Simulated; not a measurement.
CaZrN2, ordered on the wurtzite lattice (P3m1) with 4 atoms a cell, relaxed with r2SCAN in a PAW code. Space group P3m1 (No. 156), trigonal; a = 3.700 Å, c = 5.668 Å in the conventional setting, 16.80 Å³ an atom. Ca has 4 N at 2.27–2.50 Å; Zr has 4 N at 1.93–2.19 Å; N has 3 Zr at 2.19 Å and 1 Ca at 2.50 Å; N has 1 Zr at 1.93 Å and 3 Ca at 2.27 Å.

The axes x, y and z are those of this cell:
```
CELL_PARAMETERS angstrom
3.69999 0.00000 0.00000
-1.84999 3.20428 0.00000
0.00000 0.00000 5.66846
ATOMIC_POSITIONS crystal
Ca 0.33333 0.66667 0.97927
Zr 0.66667 0.33333 0.50515
N 0.33333 0.66667 0.42051
N 0.66667 0.33333 0.84506
```

Unstrained: The PBE gap is indirect, 2.024 eV (H to K), below the direct gap of 2.061 eV at H. The r2SCAN gap is indirect, 2.333 eV (H to K), below the direct gap of 2.371 eV at H. HSE06 gives an indirect gap of 3.032 eV, from H to K; the least direct gap is 3.065 eV at H. Meshes: PBE 12×12×4, r2SCAN 12×12×4, HSE06 6×6×4. Strains are changes of length per length, and xy shears are angles. After each strain the atoms were relaxed again with r2SCAN within the symmetry that the strain leaves, so tilts or polar shifts that break it weren't tested; points keep the names that they have in the unstrained zone. No spin polarisation and no zero-point or thermal motion; the cell was built from a prototype and may be hypothetical.

Task: Apply uniaxial +3.42 % along z, other directions held. How far does the gap move, against the unstrained cell?

Result: PBE: the gap goes from 2.024 to 2.072 eV (+0.048 eV). r2SCAN: the gap goes from 2.333 to 2.383 eV (+0.050 eV). HSE06: the gap goes from 3.032 to 3.081 eV (+0.049 eV). The r2SCAN energy rises by 6.4 meV an atom.

Task: Estimate what xy shear, engineering strain (angle) -4.73 % does to the gap.

Result: PBE: the gap goes from 2.024 to 2.036 eV (+0.012 eV); the edges go from H → K to (1/3, 0.417, -1/2) → K. r2SCAN: the gap goes from 2.333 to 2.344 eV (+0.011 eV); the edges go from H → K to (1/3, 0.417, -1/2) → K. The r2SCAN energy rises by 4.0 meV an atom.

The meshes of the hybrids are coarse, so their gaps aren't converged to the digits shown.

Wall times with 4 atoms in the input: PBE single point (3 runs), 3.8 to 14 s each; r2SCAN single point (3 runs), 7.9 to 31 s each; HSE06 single point (2 runs), 63 to 70 s each. They ran on 2 to 4 threads of Intel Xeon Platinum 8488C (Sapphire Rapids), where recorded. Launch command of the longest: `dft run input.yaml --threads 2 --pin off --max-ram 2211MiB --backend cpu --events-out ev --progress --plain --runs-dir out`. This isn't a like-for-like benchmark. Some hosts were shared with other jobs. The program was a development build.
